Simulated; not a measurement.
# Ca4Br and its competing phases

All numbers below come from DFT PBE, scalar-relativistic, plane waves, PAW. Settings: cutoff 420 eV, Γ-centred meshes spaced at most about 0.3 Å⁻¹, and about 0.25 Å⁻¹ or finer for metals (2π included), Gaussian smearing. No spin polarisation.

Energies over the elements count from the elements' standard structures at the same level, with no fitted energy shifts. The references include crystalline Br.

These are static total energies at zero pressure. A magnetic state wasn't ruled out in cells without spin, among them Ca4Br Pm-3m. The reference form of Br is held partly by dispersion forces, which this level lacks.

The competitors are the elements and 2 reference phases of this chemical system (from databases or known types: CaBr, CaBr2), relaxed at the same level; other known phases may be missing.

The candidate was reached from: random cell.

```
CELL_PARAMETERS angstrom
5.85880 0.00000 0.00000
0.00000 5.85880 0.00000
0.00000 0.00000 5.85880
ATOMIC_POSITIONS crystal
Ca 0.50000 0.00000 0.50000
Ca 0.50000 0.50000 0.00000
Ca 0.00000 0.50000 0.50000
Ca 0.00000 0.00000 0.00000
Br 0.50000 0.50000 0.50000
```

**Question.** Where does it stand against these competitors?

**Answer.** Not stable. Its formation energy is -0.366 eV/atom. The lowest competing mixture at this composition is this:

| phase | space group | source | share of atoms | ΔE_f (eV/atom) |
| --- | --- | --- | --- | --- |
| Ca | - | element | 0.7000 | 0.000 |
| CaBr2 | Pnnm (No. 58) | COD | 0.3000 | -2.049 |

The mixture lies at -0.615 eV/atom, and the candidate lies 0.25 eV/atom above it. The candidate matches no cell in the subsets of the Crystallography Open Database and the Materials Project at hand. The margin is far too high for a likely synthesis.
